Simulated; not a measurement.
ZnSiN$_{2}$:
```yaml
crystal:
  lattice:
    - [5.23460, 0.00000, 0.00000]
    - [0.00000, 6.25328, 0.00000]
    - [0.00000, 0.00000, 5.02184]
  atoms:
    - { symbol: Zn, position: [0.91637, 0.87552, 0.99480] }
    - { symbol: Zn, position: [0.08363, 0.12448, 0.49480] }
    - { symbol: Zn, position: [0.58363, 0.37552, 0.49480] }
    - { symbol: Zn, position: [0.41637, 0.62448, 0.99480] }
    - { symbol: Si, position: [0.57270, 0.87489, 0.49388] }
    - { symbol: Si, position: [0.42730, 0.12511, 0.99388] }
    - { symbol: Si, position: [0.92730, 0.37489, 0.99388] }
    - { symbol: Si, position: [0.07270, 0.62511, 0.49388] }
    - { symbol: N, position: [0.55554, 0.90119, 0.14799] }
    - { symbol: N, position: [0.44446, 0.09881, 0.64799] }
    - { symbol: N, position: [0.94446, 0.40119, 0.64799] }
    - { symbol: N, position: [0.05554, 0.59881, 0.14799] }
    - { symbol: N, position: [0.60765, 0.34814, 0.08933] }
    - { symbol: N, position: [0.39235, 0.65186, 0.58933] }
    - { symbol: N, position: [0.89235, 0.84814, 0.58933] }
    - { symbol: N, position: [0.10765, 0.15186, 0.08933] }
```

Relaxed with r²SCAN.

Question: Which orbitals make up the states near the band edges in plane-wave PAW r²SCAN?

Answer: Top 1 eV of the valence band: N 2p 82 %, Zn 3d 11 %. Bottom 1 eV of the conduction band: Zn 4s 40 %, N 2s 34 %, N 2p 12 %, Si 3s 7 %. Projections are on Löwdin-orthogonalised atomic valence shells; empty p or d shells of many metals are not among them.

Question: Tabulate the density of states.

Answer: States/eV per cell of 16 atoms, in 0.25 eV bins, energy from the valence-band maximum.

```tsv
E (eV)	total	Zn 3d	N 2p	Si 3p
-7.86	5.24	0.42	2.94	0.39
-7.61	5.25	0.50	2.92	0.48
-7.36	1.40	0.22	0.74	0.14
-7.11	5.19	1.11	2.61	0.58
-6.86	7.12	1.79	3.42	0.88
-6.61	2.47	0.60	1.20	0.40
-6.36	7.24	2.78	2.99	1.00
-6.11	15.45	6.84	5.93	1.69
-5.86	10.23	5.74	3.26	0.80
-5.61	24.21	17.49	5.32	0.84
-5.36	34.19	27.92	5.05	0.56
-5.11	34.38	28.77	4.29	0.55
-4.86	26.81	23.12	2.55	0.47
-4.61	14.82	9.87	3.36	0.72
-4.36	11.07	6.08	3.40	0.69
-4.11	9.77	4.14	3.91	0.82
-3.86	9.06	3.00	4.31	0.92
-3.61	10.22	2.61	5.53	1.14
-3.36	9.57	1.78	5.82	0.87
-3.11	7.09	1.07	4.62	0.62
-2.86	2.28	0.38	1.51	0.14
-2.61	6.38	1.05	4.32	0.38
-2.36	5.40	0.88	3.74	0.28
-2.11	8.48	1.36	5.87	0.40
-1.86	7.39	1.09	5.26	0.31
-1.61	9.92	1.32	7.38	0.34
-1.36	8.21	1.07	6.18	0.28
-1.11	10.21	1.20	7.99	0.26
-0.86	7.70	0.85	6.19	0.16
-0.61	13.56	1.46	11.12	0.25
-0.36	11.43	1.22	9.46	0.18
-0.11	5.09	0.52	4.28	0.06
0.14	0.00	0.00	0.00	0.00
0.39	0.00	0.00	0.00	0.00
0.64	0.00	0.00	0.00	0.00
0.89	0.00	0.00	0.00	0.00
1.14	0.00	0.00	0.00	0.00
1.39	0.00	0.00	0.00	0.00
1.64	0.00	0.00	0.00	0.00
1.89	0.00	0.00	0.00	0.00
2.14	0.00	0.00	0.00	0.00
2.39	0.00	0.00	0.00	0.00
2.64	0.00	0.00	0.00	0.00
2.89	0.00	0.00	0.00	0.00
3.14	0.00	0.00	0.00	0.00
3.39	0.00	0.00	0.00	0.00
3.64	0.00	0.00	0.00	0.00
3.89	0.01	0.00	0.00	0.00
4.14	0.11	0.00	0.01	0.00
4.39	0.22	0.00	0.02	0.00
4.64	0.35	0.00	0.04	0.01
4.89	0.52	0.00	0.07	0.03
5.14	0.76	0.00	0.11	0.06
5.39	1.58	0.00	0.19	0.26
5.64	3.16	0.02	0.30	0.81
5.89	6.28	0.04	0.59	1.96
6.14	8.35	0.05	0.90	2.49
6.39	6.86	0.04	0.81	1.90
6.64	5.42	0.03	0.69	1.55
6.89	6.45	0.03	0.81	1.91
7.14	6.40	0.02	0.90	1.71
7.39	6.73	0.02	0.96	1.72
7.64	4.90	0.02	0.69	1.26
7.89	3.67	0.01	0.50	1.04
8.14	2.83	0.01	0.35	0.75
8.39	4.24	0.01	0.53	1.08
8.64	7.55	0.02	0.97	1.89
```

Space group Pna2_1. Symmetry was held in the r²SCAN relaxation.

Potentials: the later of the program's two PAW sets.
